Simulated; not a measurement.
**Energy ranking of PrMgH structures**

Theory: DFT PBE, scalar-relativistic, plane waves, PAW, and for the lanthanide a 4f-in-core norm-conserving potential. All cells share a 660 eV cutoff and Γ-centred k meshes spaced at most about 0.3 Å⁻¹ (about 0.25 or finer for metals, 2π included). No spin polarisation.

Formation energies are uncorrected and refer to the elements' standard structures at the same level (H₂ as a molecule).

All energies are static (0 K, no zero-point motion). Only the structures computed here compete, so a lower one can exist. With hydrogen, zero-point motion can shift formation energies by some tens of meV/atom.

Invented guesses were relaxed alike, and ends that match in structure were merged. ΔE counts from the first row. Coordination counts H atoms around Mg and Pr (those within 1.25 times the shortest such distance or 1.15 times the sum of covalent radii, 1.27 where that leaves under three; the shortest distance is added where it exceeds 1.18 times the sum of covalent radii; a slash parts the counts of unlike sites). The ends were matched against large subsets of the Crystallography Open Database and the Materials Project, so a missing match doesn't prove that a structure is unreported.

```csv
#,reached from,type and space group,atoms,Å³/atom,coordination,ΔE (meV/atom),gap on mesh (eV),in databases,checks
1,MgNiH type (P4/mmm),P4/mmm (No. 123),3,19.3,"Pr 4, Mg 2",0,0.00,no match,no imaginary mode on a 2×2×2 q mesh
2,random cell,P4/mmm (No. 123),3,19.8,"Pr 2, Mg 4 from 2.5 Å",154,0.00,no match,-
3,EuZnGe type (Pmmm),Pmmm (No. 47),6,22.9,"Pr 4/8 from 4.6 Å, Mg 2",223,0.00,no match,-
4,EuAlSi type (P-6m2),P-6m2 (No. 187),3,20.7,"Pr 6 from 3.4 Å, Mg 3",480,0.00,no match,-
5,BaZnSi type (P6_3/mmc),P6_3/mmc (No. 194),6,20.9,"Pr 6 from 3.4 Å, Mg 3",508,0.00,no match,-
```

The lowest: Space group P4/mmm (No. 123), tetragonal, a = 3.596 Å, c = 4.488 Å. Pr is surrounded by 4 H at 2.54 Å, 8 Mg at 3.39 Å and 4 Pr at 3.60 Å; Mg is surrounded by 2 H at 2.24 Å, 8 Pr at 3.39 Å and 4 Mg at 3.60 Å; around H lie 2 Mg at 2.24 Å and 4 Pr at 2.54 Å. Its energy over the elements is −0.27 eV/atom. A negative formation energy is needed for stability but isn't enough: competing phases decide. An observed structure of this formula, if there is one, may be missing.

```cif
data_structure
_symmetry_space_group_name_H-M 'P4/mmm'
_symmetry_Int_Tables_number 123
_cell_length_a 3.5964
_cell_length_b 3.5964
_cell_length_c 4.4879
_cell_angle_alpha 90.000
_cell_angle_beta 90.000
_cell_angle_gamma 90.000
_cell_volume 58.05
loop_
_atom_site_label
_atom_site_type_symbol
_atom_site_symmetry_multiplicity
_atom_site_Wyckoff_symbol
_atom_site_fract_x
_atom_site_fract_y
_atom_site_fract_z
_atom_site_occupancy
Pr1 Pr 1 a 0.00000 0.00000 0.00000 1
Mg1 Mg 1 d 0.50000 0.50000 0.50000 1
H1 H 1 c 0.50000 0.50000 0.00000 1
```

The second: Space group P4/mmm (No. 123), tetragonal, a = 3.539 Å, c = 4.749 Å. Pr has 2 H at 2.37 Å, 8 Mg at 3.45 Å and 4 Pr at 3.54 Å; Mg is surrounded by 4 H at 2.50 Å, 8 Pr at 3.45 Å and 4 Mg at 3.54 Å; around H lie 2 Pr at 2.37 Å and 4 Mg at 2.50 Å. Counting H atoms around Mg and Pr, the first has Pr 4, Mg 2 and the second has Pr 2, Mg 4 from 2.5 Å. Shaken at random and relaxed again, row 1 came back. Cells without such a test can be saddle points.

Space group P4/mmm (No. 123). a = 3.539 Å, b = 3.539 Å, c = 4.749 Å, α = 90.00°, β = 90.00°, γ = 90.00°
```
atom  site  symmetry       x       y       z
  Pr    1a     4/mmm  0.0000  0.0000  0.0000
  Mg    1d     4/mmm  0.5000  0.5000  0.5000
   H    1b     4/mmm  0.0000  0.0000  0.5000
```

Some candidate types were left out of the draw beforehand, so a known form may be missing.

The lanthanide is trivalent by construction, without f bands, f moments or other valences. The reference runs of the other elements, and any phases without the lanthanide, used 420 eV, which shifts energies against them by under 10 meV/atom. The lanthanide's reference is the lowest of its hcp, dhcp and fcc cells.
